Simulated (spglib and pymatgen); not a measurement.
**CdNi3N structure problem**

Space group Pm-3m (No. 221); a = b = c = 3.822 Å, α = β = γ = 90.00°

```
atom  site  symmetry       x       y       z
----  ----  --------  ------  ------  ------
Cd      1a      m-3m  0.0000  0.0000  0.0000
Ni      3c    4/mm.m  0.0000  0.5000  0.5000
N       1b      m-3m  0.5000  0.5000  0.5000
```

Task: Which reflections appear in the electron diffraction pattern down [001]?

Result: one of each Friedel pair, out to 0.83 1/Å (kinematic intensities, thin crystal, no double diffraction; above 0.5 % of the strongest):

| hkl | g (1/Å) | d (Å) | I (%) |
|---|---|---|---|
| 110 | 0.370 | 2.702 | 6.4 |
| 1 -1 0 | 0.370 | 2.702 | 6.4 |
| 200 | 0.523 | 1.911 | 100 |
| 020 | 0.523 | 1.911 | 100 |
| 220 | 0.740 | 1.351 | 51 |
| 2 -2 0 | 0.740 | 1.351 | 51 |
| 310 | 0.827 | 1.208 | 1.4 |
| 3 -1 0 | 0.827 | 1.208 | 1.4 |
| 130 | 0.827 | 1.208 | 1.4 |
| 1 -3 0 | 0.827 | 1.208 | 1.4 |

Coordinates from mp-1017554 of the Materials Project (computed, not measured). Worked out with spglib and pymatgen to 0.01 Å.
